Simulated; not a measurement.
HfO2 (rutile, P4_2/mnm) under volume change, plane-wave PAW LDA, shape and atoms relaxed at each volume.

| V (Å³/atom) | E − E(relaxed) (meV/atom) | P (GPa) | gap on the k-mesh (eV) |
|---|---|---|---|
| 11.085 | 84.7 | 26.88 | 4.23 |
| 11.450 | 35.5 | 16.47 | 4.09 |
| 11.816 | 8.4 | 7.58 | 3.98 |
| 12.181 | 0.0 | 0.00 | 3.88 |
| 12.547 | … | … | … |
| 12.912 | … | … | … |
| 13.278 | 61.1 | -16.43 | 3.66 |

Some entries are withheld; supply them.


- 12.547, E − E(relaxed) (meV/atom): 7.5
- 12.547, P (GPa): -6.46
- 12.547, gap on the k-mesh (eV): 3.79
- 12.912, E − E(relaxed) (meV/atom): 28.6
- 12.912, P (GPa): -11.89
- 12.912, gap on the k-mesh (eV): 3.72

What does a third-order Birch–Murnaghan fit give for V₀, B₀ and B′?

V₀ = 12.18 Å³/atom, B₀ = 231 GPa, B′ = 4.4.

How does the gap respond to pressure near equilibrium?

dE_g/d ln V ≈ -3.1 eV, so dE_g/dP = −(dE_g/d ln V)/B₀ ≈ 13 meV/GPa (for the gap sampled on this mesh).

The first step of the workflow began from a Materials Project structure, measured or hypothetical; the Crystallography Open Database copy checked does not list it. It is not the phase usual at ambient conditions (that is monoclinic, space group No. 14). Symmetry was held in the LDA relaxation; its stability against distortions is not shown here. The run is not spin-polarised. Scalar-relativistic: spin–orbit coupling is off unless named, which matters more the heavier the elements.

Potentials: the earlier of the program's two PAW sets. The files were generated under PBE; for other functionals the program regenerates the frozen cores, and for LDA and PBEsol the local potential too.
